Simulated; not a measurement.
Here is the system:

HfB$_{2}$:
```yaml
crystal:
  lattice:
    - [-1.69108, 1.69108, 3.11435]
    - [1.69108, -1.69108, 3.11435]
    - [1.69108, 1.69108, -3.11435]
  atoms:
    - { symbol: Hf, position: [0.00000, 0.00000, 0.00000] }
    - { symbol: B, position: [0.37505, 0.37505, 0.00000] }
    - { symbol: B, position: [0.62495, 0.62495, 0.00000] }
```

This is the PBEsol-relaxed structure.

Problem. All from DFT-PBEsol with PAW potentials, unless another level is named. Give the bulk modulus (Birch–Murnaghan fit).

Solution. 158 GPa.

Problem. Next, the highest zone-centre frequency?

Solution. 137.8 meV.

Space group I4/mmm (MoSi2 or CaC2 type). A made-up cell: these elements were put on the sites of a structure type; neither database checked (COD, Materials Project) lists it. COD files the formula under space group No. 191, so this cell is another polymorph or a model. Whether it is the stable phase at ambient conditions was not checked. The PBEsol relaxation kept the symmetry of its start; of distortions, only those at the zone centre were tested. No spin polarisation was allowed. Scalar-relativistic: spin–orbit coupling is off unless named, which matters more the heavier the elements.

Potentials: the earlier of the program's two PAW sets. The files were generated under PBE; for other functionals the program regenerates the frozen cores, and for LDA and PBEsol the local potential too.
